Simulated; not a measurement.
Input and command of a calculation (plane waves; scalar-relativistic PAW potentials unless the input names others):

```yaml
crystal:
  lattice:
    - [-3.046336899, 3.7092160824, 3.9576918185]
    - [3.046336899, -3.7092160824, 3.9576918185]
    - [3.046336899, 3.7092160824, -3.9576918185]
  atoms:
    - { symbol: ag, position: [0.2013569653, 0.0, 0.2013569653] }
    - { symbol: Ag, position: [0.7986430347, 0.0, 0.7986430347] }
    - { symbol: Ag, position: [0.2641464321, 0.534054674, 0.269908242] }
    - { symbol: Ag, position: [0.2641464321, 0.9942381901, 0.730091758] }
    - { symbol: Ag, position: [0.1766806498, 0.5, 0.6766806498] }
    - { symbol: Ag, position: [0.8233193502, 0.5, 0.3233193502] }
    - { symbol: Ag, position: [0.7358535679, 0.465945326, 0.730091758] }
    - { symbol: Ag, position: [0.7358535679, 0.0057618099, 0.269908242] }
    - { symbol: S, position: [0.5, 0.5, 0.0] }
basis:
  ecutwfc: 420
kpoints:
  mp_grid: { grid: [8, 8, 8] }
hamiltonian:
  xc: pbe
scf:
  occupations: { method: gaussian, width: 0.1 }
  max_iter: 80
output:
  forces: true
  eigenvalues: true
  stress: true
```

```bash
dft run input.yaml --threads 4 --pin off --max-ram 10240MiB --backend cpu --events-out ev --progress --plain --runs-dir out
```

Will this input run?

The program refuses it, because of an unknown element (crystal.atoms[0].symbol: "Ag" → "ag"). With the sound run's settings it is accepted.

Abridged log:
```
Error: YAML parse error: error: line 7 column 17: `ag` is not an element symbol (H … Og, case-exact)
 --> <input>:7:17
  |
5 |     - [3.046336899, 3.7092160824, -3.9576918185]
6 |   atoms:
7 |     - { symbol: ag, position: [0.2013569653, 0.0, 0.2013569653] }
  |                 ^ `ag` is not an element symbol (H … Og, case-exact)
8 |     - { symbol: Ag, position: [0.7986430347, 0.0, 0.7986430347] }
9 |     - { symbol: Ag, position: [0.2641464321, 0.534054674, 0.269908242] }
  |
```